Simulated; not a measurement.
Hf$_{2}$CF$_{2}$:
```yaml
crystal:
  lattice:
    - [3.27453, 0.00000, 0.00000]
    - [-1.63726, 2.83582, 0.00000]
    - [0.00000, 0.00000, 37.00000]
  atoms:
    - { symbol: F, position: [0.33333, 0.66667, 0.43102] }
    - { symbol: Hf, position: [0.66667, 0.33333, 0.46756] }
    - { symbol: C, position: [0.00000, 0.00000, 0.50000] }
    - { symbol: Hf, position: [0.33333, 0.66667, 0.53244] }
    - { symbol: F, position: [0.66667, 0.33333, 0.56898] }
```
The layer is periodic in x and y and isolated along z.

Relaxed with PBE.

Question: All from PBE (plane waves, PAW), unless another level is named. Give the electronic character.

Answer: metallic.

Question: And the gap with spin–orbit coupling?

Answer: none.

Question: Give the work function.

Answer: 3.66 eV.

Space group P-3m1 (M2XT2 MXene (fcc sites)-type). The layer was typed in or built on a layer type; whether it exists free-standing was not checked. Symmetry was held in the PBE relaxation; its stability against distortions is not shown here. No spin polarisation was allowed. Scalar-relativistic: spin–orbit coupling is off unless named, which matters more the heavier the elements.

Potentials: the later of the program's two PAW sets.
